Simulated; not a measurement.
Formation energies at 0 K from DFT-PBE with PAW potentials, against the elements in the same set-up, with no fitted corrections:

| phase | ΔH_f (eV/atom) |
|---|---|
| MoIr, L1₀ or tetragonal B2 | -0.307 |
| MoIr3, Cu3Au type | -0.273 |
| Mo3Ir, Cu3Au type | -0.010 |

Question: Is Mo3Ir, Cu3Au type stable against these phases and the elements?

Answer: The lowest competing mixture is 0.50 MoIr + 0.50 Mo (fractions of atoms) at -0.154 eV/atom, so it lies 144 meV/atom above it and would decompose. All three compounds here are constructed cells, and other structures, such as the A15 type for Mo3Ir, were not compared. Further phases could only raise this distance, not make the Cu3Au type stable.

Constructed cells (a structure type filled with these elements, in neither database checked): Mo3Ir, Cu3Au type; MoIr3, Cu3Au type. Typed or built starts, not in the databases checked: MoIr, L1₀ or tetragonal B2. All cells were relaxed under the symmetry of their starts (and spin orders); stability against distortions was not tested throughout. Named crystals with no word on spin ran without spin polarisation. Scalar-relativistic: spin–orbit coupling is off unless named, which matters more the heavier the elements.

Potentials: the earlier of the program's two PAW sets.

Formation energies count from the lowest solids of the elements computed at the same level, not from gases.
